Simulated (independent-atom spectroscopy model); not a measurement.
**Rb₃SmP₂S₈: electron backscattering and penetration**

Material: Rb₃SmP₂S₈, density 2.986 g/cm³ (from a DFT-relaxed cell). Monte Carlo simulation with 6000 electron tracks, free-atom Dirac elastic cross sections and the Joy-Luo stopping power; no straggling, secondaries or channelling.

Beam tilt 30° from the normal.

```tsv
beam (keV)	backscatter coefficient	mean exit energy / beam energy	depth holding 99 % of tracks (nm)	median deposition depth (nm)	radius holding 90 % of exits (nm)
7	0.35	0.70	530	160	310
20	0.34	0.71	2900	900	1800
30	0.36	0.72	5800	1800	3500
```

Run: 1.9 s of CPU time on 1 thread of Intel(R) Xeon(R) Processor @ 2.60GHz (shared host), peak memory 0.87 GiB.
